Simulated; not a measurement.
The relaxed structure here is a generated cell of Zr3Si: the first start was made by placing the elements on the sites of a structure type, and the end was not matched to a known phase here, so it may be hypothetical.

The end point of a relaxation of Zr3Si. Space group P6/mmm (No. 191), AFLOW prototype A3B_hP4_191_bc_a (as in Li3N). Method: r2SCAN (plane waves to 500 eV, PAW, scalar-relativistic).

```cif
data_SiZr3
_chemical_formula_sum 'Zr3 Si1'
_space_group_name_H-M_alt 'P6/mmm'
_space_group_IT_number 191
_space_group_name_Hall '-P 6 2'
_cell_length_a 4.76306
_cell_length_b 4.76306
_cell_length_c 4.98823
_cell_angle_alpha 90.000
_cell_angle_beta 90.000
_cell_angle_gamma 120.000
loop_
_atom_site_label
_atom_site_type_symbol
_atom_site_symmetry_multiplicity
_atom_site_Wyckoff_symbol
_atom_site_fract_x
_atom_site_fract_y
_atom_site_fract_z
_atom_site_occupancy
Zr1 Zr 1 b 0.00000 0.00000 0.50000 1
Zr2 Zr 2 c 0.33333 0.66667 0.00000 1
Si1 Si 1 a 0.00000 0.00000 0.00000 1
```

For Zr3Si, the volume per atom comes out as 24.50 Å³. The band gap comes out as zero (metallic), the density of states at the Fermi level comes out as about 0.49 states/eV/atom (0.05 eV Fermi–Dirac broadening, 11×11×9 k-mesh) and the shortest distances is Si–Zr 2.49 Å; Zr–Zr 2.75 Å. The k-mesh is 11×11×9.

No spin polarisation in the result.

The run could not lower the symmetry of its start; a shaken copy of this end point relaxes with r2SCAN to Cmcm (No. 63), 0.52 eV/atom lower.
